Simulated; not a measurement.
ZrS2:
```
ZrS2
1.0
    3.63504     0.00000     0.00000
   -1.81752     3.14804     0.00000
    0.00000     0.00000     5.71961
Zr S
1 2
Direct
  0.00000   0.00000   0.00000
  0.66667   0.33333   0.74470
  0.33333   0.66667   0.25530
```

Relaxed with PBE+D3(BJ). Special points in fractions of this cell's reciprocal vectors: Γ (0.000, 0.000, 0.000); M (0.500, 0.000, 0.000); K (0.333, 0.333, 0.000); A (0.000, 0.000, 0.500); L (0.500, 0.000, 0.500); H (0.333, 0.333, 0.500).

Q: List the band energies nearest the valence-band maximum at these points for the unnamed program at the PBE+D3(BJ) level (PAW).

A: In eV from the valence-band maximum; about four levels below and three above (degenerate sets whole), none deeper than 8.9 eV; points with the same levels are listed once.

```
k                          below           above
-  -----------------------------  --------------
Γ   -2.98 -2.98 -0.24 -0.24 0.00  1.41 1.41 2.11
M  -2.75 -2.75 -2.65 -2.17 -1.47  0.86 3.19 3.53
K  -3.65 -3.65 -2.31 -2.31 -1.58  2.09 3.07 3.07
A  -2.92 -2.92 -2.15 -0.45 -0.45  1.36 1.36 2.52
L        -2.88 -2.52 -1.08 -0.86  0.66 3.18 3.52
H        -3.23 -2.35 -1.99 -1.99  2.22 2.66 2.66
```

Space group P-3m1 (CdI2 type). Symmetry was held in the PBE+D3(BJ) relaxation. The run is not spin-polarised. Scalar-relativistic: spin–orbit coupling is off unless named, which matters more the heavier the elements.

Potentials: the later of the program's two PAW sets.
